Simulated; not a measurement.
Geometry optimisation: input, command and trajectory.

```yaml
crystal:
  lattice:
    - [3.6658282881, 0.0, 0.0]
    - [-1.8329141441, 3.1747004234, 0.0]
    - [0.0, 0.0, 4.4261495948]
  atoms:
    - { symbol: Zr, position: [0.3333333333, 0.6666666667, 0.138] }
    - { symbol: Zr, position: [0.6666666667, 0.3333333333, 0.862] }
    - { symbol: "N", position: [0.0, 0.0, 0.0] }
    - { symbol: "N", position: [0.3333333333, 0.6666666667, 0.625] }
    - { symbol: "N", position: [0.6666666667, 0.3333333333, 0.375] }
basis:
  ecutwfc: 420
kpoints:
  mp_grid: { grid: [6, 6, 4] }
hamiltonian:
  xc: pbe
scf:
  occupations: { method: gaussian, width: 0.1 }
  lower_state_search: "off"
output:
  forces: true
  stress: true
  eigenvalues: true
relax:
  adjacent_minimum: "off"
  f_tol: 0.04
  max_steps: 70
  cell: { stress_tol: 0.4 }
```

```bash
dft run input.yaml --threads 1 --pin off --max-ram 2560MiB --backend cpu --events-out ev --progress --plain --runs-dir out
```

Level of theory: DFT PBE, scalar-relativistic, plane waves, PAW.

Of 16 frames 10 are shown, positions in Å and forces in eV/Å; the SCF threshold varies from step to step. Steps run on the plane waves of an earlier cell, with a Pulay correction in the pressure. The basis is chosen afresh for the last frame, the zero of the energies, and at times for earlier ones too; energy and pressure step there, also at an unchanged geometry. Here that happened at step 10 (-51 meV/atom, 3.7 GPa); the frames before carry an error of that size.

```xyz
5
Lattice="3.6658 0.0000 0.0000 -1.8329 3.1747 0.0000 0.0000 0.0000 4.4261" Properties=species:S:1:pos:R:3:forces:R:3 pbc="T T T" step=1 free_energy_over_end_meV_per_atom=1671.68 pressure_GPa=52.30
Zr    0.0000    2.1165    0.6108    0.0000    0.0000   10.3320
Zr    1.8329    1.0582    3.8153    0.0000    0.0000  -10.3320
N     0.0000    0.0000    0.0000    0.0000    0.0000    0.0000
N     0.0000    2.1165    2.7663    0.0000    0.0000    1.3240
N     1.8329    1.0582    1.6598    0.0000    0.0000   -1.3240
5
Lattice="3.8387 0.0000 0.0000 -1.9194 3.3244 0.0000 0.0000 0.0000 4.5502" Properties=species:S:1:pos:R:3:forces:R:3 pbc="T T T" step=3 free_energy_over_end_meV_per_atom=259.29 pressure_GPa=4.60
Zr    0.0000    2.2163    1.0321    0.0000    0.0000    1.3997
Zr    1.9194    1.1081    3.5181    0.0000    0.0000   -1.3997
N     0.0000    0.0000    0.0000    0.0000    0.0000    0.0000
N     0.0000    2.2163    3.0805    0.0000    0.0000    1.3347
N     1.9194    1.1081    1.4696    0.0000    0.0000   -1.3347
5
Lattice="3.7741 0.0000 0.0000 -1.8870 3.2684 0.0000 0.0000 0.0000 4.7715" Properties=species:S:1:pos:R:3:forces:R:3 pbc="T T T" step=4 free_energy_over_end_meV_per_atom=171.23 pressure_GPa=1.11
Zr    0.0000    2.1790    1.1464    0.0000    0.0000    0.3683
Zr    1.8870    1.0895    3.6251    0.0000    0.0000   -0.3683
N     0.0000    0.0000    0.0000    0.0000    0.0000    0.0000
N     0.0000    2.1790    3.2277    0.0000    0.0000    0.4432
N     1.8870    1.0895    1.5438    0.0000    0.0000   -0.4432
5
Lattice="3.6400 0.0000 0.0000 -1.8200 3.1524 0.0000 0.0000 0.0000 5.2088" Properties=species:S:1:pos:R:3:forces:R:3 pbc="T T T" step=6 free_energy_over_end_meV_per_atom=91.08 pressure_GPa=-0.21
Zr    0.0000    2.1016    1.3047    0.0000    0.0000    0.0063
Zr    1.8200    1.0508    3.9042    0.0000    0.0000   -0.0063
N     0.0000    0.0000    0.0000    0.0000    0.0000    0.0000
N     0.0000    2.1016    3.4271    0.0000    0.0000    0.2072
N     1.8200    1.0508    1.7817    0.0000    0.0000   -0.2072
5
Lattice="3.5358 0.0000 0.0000 -1.7679 3.0621 0.0000 0.0000 0.0000 5.5237" Properties=species:S:1:pos:R:3:forces:R:3 pbc="T T T" step=8 free_energy_over_end_meV_per_atom=68.06 pressure_GPa=-0.10
Zr    0.0000    2.0414    1.3808    0.0000    0.0000    0.0979
Zr    1.7679    1.0207    4.1428    0.0000    0.0000   -0.0979
N     0.0000    0.0000    0.0000    0.0000    0.0000    0.0000
N     0.0000    2.0414    3.6015    0.0000    0.0000   -0.1102
N     1.7679    1.0207    1.9222    0.0000    0.0000    0.1102
5
Lattice="3.5449 0.0000 0.0000 -1.7724 3.0700 0.0000 0.0000 0.0000 5.4964" Properties=species:S:1:pos:R:3:forces:R:3 pbc="T T T" step=9 free_energy_over_end_meV_per_atom=67.51 pressure_GPa=-0.01
Zr    0.0000    2.0466    1.3804    0.0000    0.0000    0.0064
Zr    1.7724    1.0233    4.1160    0.0000    0.0000   -0.0064
N     0.0000    0.0000    0.0000    0.0000    0.0000    0.0000
N     0.0000    2.0466    3.5795    0.0000    0.0000    0.0009
N     1.7724    1.0233    1.9169    0.0000    0.0000   -0.0009
5
Lattice="3.5293 0.0000 0.0000 -1.7646 3.0565 0.0000 0.0000 0.0000 5.7177" Properties=species:S:1:pos:R:3:forces:R:3 pbc="T T T" step=11 free_energy_over_end_meV_per_atom=3.52 pressure_GPa=-1.55
Zr    0.0000    2.0376    1.4453    0.0000    0.0000    0.0016
Zr    1.7646    1.0188    4.2725    0.0000    0.0000   -0.0016
N     0.0000    0.0000    0.0000    0.0000    0.0000    0.0000
N     0.0000    2.0376    3.6969    0.0000    0.0000    0.0677
N     1.7646    1.0188    2.0208    0.0000    0.0000   -0.0677
5
Lattice="3.5024 0.0000 0.0000 -1.7512 3.0331 0.0000 0.0000 0.0000 5.7703" Properties=species:S:1:pos:R:3:forces:R:3 pbc="T T T" step=13 free_energy_over_end_meV_per_atom=1.61 pressure_GPa=0.01
Zr    0.0000    2.0221    1.4499    0.0000    0.0000    0.0179
Zr    1.7512    1.0110    4.3204    0.0000    0.0000   -0.0179
N     0.0000    0.0000    0.0000    0.0000    0.0000    0.0000
N     0.0000    2.0221    3.7282    0.0000    0.0000    0.0119
N     1.7512    1.0110    2.0421    0.0000    0.0000   -0.0119
5
Lattice="3.5024 0.0000 0.0000 -1.7512 3.0331 0.0000 0.0000 0.0000 5.7703" Properties=species:S:1:pos:R:3:forces:R:3 pbc="T T T" step=14 free_energy_over_end_meV_per_atom=0.06 pressure_GPa=0.07
Zr    0.0000    2.0221    1.4499    0.0000    0.0000    0.0193
Zr    1.7512    1.0110    4.3204    0.0000    0.0000   -0.0193
N     0.0000    0.0000    0.0000    0.0000    0.0000    0.0000
N     0.0000    2.0221    3.7282    0.0000    0.0000    0.0098
N     1.7512    1.0110    2.0421    0.0000    0.0000   -0.0098
5
Lattice="3.4996 0.0000 0.0000 -1.7498 3.0307 0.0000 0.0000 0.0000 5.7855" Properties=species:S:1:pos:R:3:forces:R:3 pbc="T T T" step=16 free_energy_over_end_meV_per_atom=0.00 pressure_GPa=0.00
Zr    0.0000    2.0205    1.4542    0.0000    0.0000   -0.0004
Zr    1.7498    1.0102    4.3313    0.0000    0.0000    0.0004
N     0.0000    0.0000    0.0000    0.0000    0.0000    0.0000
N     0.0000    2.0205    3.7374    0.0000    0.0000    0.0013
N     1.7498    1.0102    2.0481    0.0000    0.0000   -0.0013
```

The start puts this composition into another compound's structure type, which needn't suit it. At the end the space group is P-3m1 (tolerance 0.05 Å).

The run took 35 s on 1 thread of Intel(R) Xeon(R) Platinum 8375C CPU @ 2.90GHz (Ice Lake), with other jobs on the host, peak memory 0.41 GiB.

The k mesh is coarse.